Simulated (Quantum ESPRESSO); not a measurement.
```yaml
crystal:
  lattice:
    - [5.41754, 0.00000, 0.00000]
    - [0.00000, 5.62680, 0.00000]
    - [0.00000, 0.00000, 12.31044]
  atoms:
    - { symbol: Te, position: [0.52298, 0.12026, 0.38355] }
    - { symbol: Te, position: [0.47702, 0.87974, 0.61645] }
    - { symbol: Te, position: [0.97702, 0.87974, 0.88355] }
    - { symbol: Te, position: [0.02298, 0.12026, 0.11645] }
    - { symbol: Te, position: [0.02298, 0.37974, 0.61645] }
    - { symbol: Te, position: [0.97702, 0.62026, 0.38355] }
    - { symbol: Te, position: [0.47702, 0.62026, 0.11645] }
    - { symbol: Te, position: [0.52298, 0.37974, 0.88355] }
    - { symbol: O, position: [0.72067, 0.41193, 0.33484] }
    - { symbol: O, position: [0.27933, 0.58807, 0.66516] }
    - { symbol: O, position: [0.77933, 0.58807, 0.83484] }
    - { symbol: O, position: [0.22067, 0.41193, 0.16516] }
    - { symbol: O, position: [0.22067, 0.08807, 0.66516] }
    - { symbol: O, position: [0.77933, 0.91193, 0.33484] }
    - { symbol: O, position: [0.27933, 0.91193, 0.16516] }
    - { symbol: O, position: [0.72067, 0.08807, 0.83484] }
    - { symbol: O, position: [0.35838, 0.66605, 0.97254] }
    - { symbol: O, position: [0.64162, 0.33395, 0.02746] }
    - { symbol: O, position: [0.14162, 0.33395, 0.47254] }
    - { symbol: O, position: [0.85838, 0.66605, 0.52746] }
    - { symbol: O, position: [0.85838, 0.83395, 0.02746] }
    - { symbol: O, position: [0.14162, 0.16605, 0.97254] }
    - { symbol: O, position: [0.64162, 0.16605, 0.52746] }
    - { symbol: O, position: [0.35838, 0.83395, 0.47254] }
```
The geometry is a computed Materials Project entry, not a measured one. It is TeO2 in Pbca; whether this form has been observed was not checked. Stability against distortions was not tested. Forces on the atoms reach 1.72 eV/Å at this level.

A lattice sum over point charges, one formal value an element (Te +4, O -2), with no Sternheimer factor, costs far less than a self-consistent run. Taken along the main axis of each site's self-consistent tensor, it gives:

| site | V along that axis, point charges (a.u.) |
|---|---|
| Te (atoms 1, 2, 3, 4, 5, 6, …) | 0.026 |
| O1 (atoms 9, 10, 11, 12, 13, 14, …) | 0.220 |

Task: How do the values of a PBE PAW density (pw.x of a modified build of Quantum ESPRESSO, JTH datasets) with the all-electron reconstruction of Petrilli and co-workers compare?

Result: 
| site | Vzz, PAW (a.u.) | PAW over point charges |
|---|---|---|
| Te | -4.845 | -180 |
| O1 | 1.377 | 6.3 |
Along that axis the sign differs on Te.  Cores are frozen. Against all-electron runs on small test molecules, this scheme's |Vzz| missed by −2 to +6 % on O. Te had no test against all-electron runs. Spin–orbit coupling is left out, a limit on Te.
